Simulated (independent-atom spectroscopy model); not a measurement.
Calculated for a thin film: kinematic factor at the mean atomic weight, Rutherford cross section in the laboratory frame with L'Ecuyer screening, area = atoms × cross section. Energy loss, isotope splitting and nuclear resonances are left out, resolution is ideal, and atoms about as light as the ion give no peak. Conditions: 1 MeV ⁴He ions, scattering angle 120°.

Task: Every element of the compound shows at least one peak. Which elements are present, and in what ratio?

```
energy (keV)  relative intensity
         464                39.8
         735                68.0
         790               100.0
         815                68.9
```

In this model the signal per atom, relative to the largest, is 0.0826 for the peak at 464, 0.493 for the peak at 735, 0.726 for the peak at 790, 1.00 for the peak at 815.

Result: K₂V₂CoO₇. Assignments: 464 O, 735 K, 790 V, 815 Co. Intensity over signal per atom gives O 39.8/0.0826 ≈ 480, K 68.0/0.493 ≈ 140, V 100.0/0.726 ≈ 140, Co 68.9/1.00 ≈ 69, in the ratio 7 : 2 : 2 : 1.
